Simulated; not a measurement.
The start is a generated cell, AlFe placed in the AFLOW prototype AB_oP8_62_c_c (B29, as in SnS). Cell shape, volume and atoms are optimised at zero target pressure with PBE (plane waves to 420 eV, PAW, scalar-relativistic). The first steps use a coarse 4×10×10 k-mesh.

Initial structure:
```
CELL_PARAMETERS angstrom
      8.74269     0.00000     0.00000
      0.00000     3.11390     0.00000
      0.00000     0.00000     3.38525
ATOMIC_POSITIONS crystal
  Al 0.61937 0.25000 0.38060
  Al 0.11937 0.25000 0.11940
  Al 0.38063 0.75000 0.61940
  Al 0.88063 0.75000 0.88060
  Fe 0.35070 0.25000 0.02010
  Fe 0.85070 0.25000 0.47990
  Fe 0.64930 0.75000 0.97990
  Fe 0.14930 0.75000 0.52010
```
Spin-polarised start, with parallel moments on Fe.

Problem. How large is the pressure on the unrelaxed cell, and of which sign?

Solution. +43.3 GPa (positive: the cell is compressed).

Problem. Which atoms feel the largest initial force, and how large is it?

Solution. 6.34 eV/Å, on Al1, Al2, Al3, Al4 (atoms numbered as listed).

Problem. Does the structure survive the relaxation? Give the final space group.

Solution. The space group goes from Pnma (No. 62) to Cmcm (No. 63), with 4 atoms in the primitive magnetic cell.

Problem. By how much does the energy per atom fall from start to end?

Solution. 1.05 eV/atom.

Problem. How does the volume change?

Solution. +11.4 %, from 11.52 to 12.83 Å³/atom.

Problem. How do the shortest distances between atoms change?

Solution. The closest pairs of elements (up to four, under 3.6 Å), start → end: Al–Fe 2.05 → 2.42 Å; Al–Al 2.73 → 2.66 Å; Fe–Fe 2.90 → 2.66 Å.

Problem. What band gap does the relaxed structure have at this level?

Solution. No gap (metallic).

Problem. What magnetic moments remain?

Solution. Net 0.82 μB/atom, ferromagnetic.

Final values are on a 17×17×11 k-mesh of the relaxed cell. Spin state reached: ferromagnetic (net 0.82 μB/atom), from parallel starting moments; other spin orders were not run from this start.

The run could not lower the symmetry of its start; a shaken copy of this end point relaxes with PBE to Pm-3m (No. 221), 0.16 eV/atom lower.

The relaxed structure here is a generated cell of AlFe: the first start was made by placing the elements on the sites of a structure type, and the end was not matched to a known phase here, so it may be hypothetical. Known forms of AlFe include space group No. 221.
